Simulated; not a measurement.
A starting guess for CdIn2O4:

```xyz
14
Lattice="0.0000 4.5830 4.5830 4.5830 0.0000 4.5830 4.5830 4.5830 0.0000" Properties=species:S:1:pos:R:3 pbc="T T T"
In     1.1458     1.1458     1.1458
In     1.1458     3.4372     3.4372
In     3.4373     3.4373     1.1458
In     3.4372     1.1458     3.4373
O      3.3456     3.3456     3.3456
O      8.1119     5.6371     5.6371
O      5.8204     5.8204     3.3456
O      5.6371     8.1119     5.6371
O      3.3456     5.8204     5.8204
O      8.1119     8.1119     8.1119
O      5.8204     3.3456     5.8204
O      5.6371     5.6371     8.1119
Cd     4.5830     4.5830     4.5830
Cd     6.8745     6.8745     6.8745
```

### Question
What pressure and largest force component does the unnamed program at the PBEsol level (PAW) find here?

### Answer
0.2 GPa and 0.50 eV/Å.

### Question
Cell and atoms are relaxed under the start's symmetry. What changes?

### Answer
The volume grows by 0.8 % and the energy changes by -11 meV/atom; space group Fd-3m. Structure at the end of this first relaxation, on a coarse k-mesh:
```xyz
14
Lattice="0.0000 4.5950 4.5950 4.5950 0.0000 4.5950 4.5950 4.5950 0.0000" Properties=species:S:1:pos:R:3 pbc="T T T"
In     1.1487     1.1487     1.1487
In     1.1487     3.4462     3.4462
In     3.4462     3.4462     1.1487
In     3.4462     1.1487     3.4462
O      3.3293     3.3293     3.3293
O      8.1581     5.6268     5.6268
O      5.8606     5.8606     3.3293
O      5.6268     8.1581     5.6268
O      3.3293     5.8606     5.8606
O      8.1581     8.1581     8.1581
O      5.8606     3.3293     5.8606
O      5.6268     5.6268     8.1581
Cd     4.5950     4.5950     4.5950
Cd     6.8924     6.8924     6.8924
```

The cell was relaxed with PBEsol under the symmetry of its start.

Potentials: the later of the program's two PAW sets.
